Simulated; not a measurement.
Tl (hcp (Mg type), P6_3/mmc) at seven volumes, plane-wave PAW r²SCAN, shape and atoms relaxed at each. One row is withheld.

| V (Å³/atom) | P (GPa) |
|---|---|
| 27.362 | ? |
| 28.264 | 2.32 |
| 29.166 | 1.06 |
| 30.068 | 0.00 |
| 30.970 | -0.87 |
| 31.872 | -1.58 |
| 32.774 | -2.03 |

The cell's shape jumps at the largest volume: from 31.872 to 32.774 Å³/atom, a grows from 3.60 to 3.71 Å while c shrinks from 5.67 to 5.50 Å. Up to there both had grown smoothly, so the last row isn't on the same smooth curve as the others.

Task: Fit all the shown pressures with one Birch–Murnaghan curve despite the jump, and predict the withheld one.

Result: P = (3/2)B₀(x^(7/2) − x^(5/2))[1 + (3/4)(B′ − 4)(x − 1)] with x = (V₀/V)^(2/3). Least squares on the six rows gives V₀ = 30.052 Å³/atom, B₀ = 31.4 GPa, B′ = 6.35. At V = 27.362, x = 1.0645 and P = 3.96 GPa. The run itself gave 3.85 GPa. As the fit spans the jump in shape, its B₀ and B′ aren't clean values for either shape.

Symmetry was held in the r²SCAN relaxation; of distortions, only those at the zone centre were tested. Scalar-relativistic: spin–orbit coupling is off unless named, which matters more the heavier the elements.

Potentials: the later of the program's two PAW sets.
